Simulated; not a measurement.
## Ba₅LiNb₄O₁₅: field gradients at two levels of theory

Cell: a COD entry, its atoms then relaxed with PBE in this cell.

Space group R-3m:H (No. 166); a = 5.8012, c = 35.6750 Å, γ = 120.00°.

```
site  Wyckoff  site symmetry       x       y       z
 Ba1       6c             3m  0.0000  0.0000  0.6977
 Ba3       6c             3m  0.0000  0.0000  0.0964
 Ba5       3b            -3m  0.0000  0.0000  0.5000
  Li       3a            -3m  0.0000  0.0000  0.0000
 Nb7       6c             3m  0.0000  0.0000  0.3977
 Nb9       6c             3m  0.0000  0.0000  0.8002
 O11      18h             .m  0.8395  0.6791  0.3699
 O17      18h             .m  0.1681  0.8319  0.4355
 O23       9d           .2/m  0.8333  0.6667  0.1667
```

One atom of each set is listed; the run and its k-mesh use a cell of 25 atoms with edges of 12.35, 12.35, 12.35 Å.

First run. Computed with an electronic-structure code: DFT, PBE, plane waves and PAW, scalar-relativistic, 420 eV cutoff, Γ-centred 7×7×7 k-points, Fermi–Dirac smearing 0.05 eV.

```json
{"site": "Ba1", "V_zz (10²¹ V/m²)": "2.96", "η": "0.00"}
{"site": "Ba3", "V_zz (10²¹ V/m²)": "-1.56", "η": "0.00"}
{"site": "Ba5", "V_zz (10²¹ V/m²)": "-2.58", "η": "0.00"}
{"site": "Li", "V_zz (10²¹ V/m²)": "-0.030", "η": "0.00"}
{"site": "Nb7", "V_zz (10²¹ V/m²)": "1.11", "η": "0.00"}
{"site": "Nb9", "V_zz (10²¹ V/m²)": "1.17", "η": "0.00"}
{"site": "O11", "V_zz (10²¹ V/m²)": "-1.68", "η": "0.19"}
{"site": "O17", "V_zz (10²¹ V/m²)": "1.19", "η": "0.06"}
{"site": "O23", "V_zz (10²¹ V/m²)": "1.05", "η": "0.15"}
```

Second run. The same atoms and settings, except that the functional is r2SCAN and the cutoff is 500 eV.

Q: Given the first result, estimate the second.

A: 

```
site    V_zz     η  change of V_zz
 Ba1    3.19  0.00           +0.23
 Ba3   -1.62  0.00           -0.06
 Ba5   -2.69  0.00           -0.11
  Li  -0.027  0.00            0.00
 Nb7    0.98  0.00           -0.13
 Nb9    1.20  0.00           +0.03
 O11   -1.49  0.23           +0.19
 O17    1.39  0.06           +0.20
 O23    1.21  0.08           +0.16
```

The largest change of V_zz is on Ba1, from 2.96 to 3.19. In per cent, |V_zz| changes by +4 to +7 on Ba (all sites that start above 2).

The run finds no gap above 0.1 eV (a metal, or nearly one), so the gradients can move by 10 % or more with the k-mesh. Without spin–orbit coupling (the program notes it for Ba and Nb) the gradients can shift by some per cent, and by up to a factor of two, as the program warns. Semilocal functionals can leave a metal where correlation in the d or f shell opens a gap in the real compound, and that would change the values at and beside Nb.
For the second run: The largest force is 0.3 eV/Å, so the atoms aren't at the calculated equilibrium and relaxing them would move these values.

Cost: of two timed runs behind this (inputs of 25 atoms), the shorter took 6.2 min of wall time and the longer 12 min, on 2 threads of Arm Neoverse N1. Launch command: `dft run input.yaml --threads 2 --pin off --max-ram 5120MiB --backend cpu --events-out ev --progress --plain --runs-dir out`. The hosts were shared with other jobs. The program was a development build.
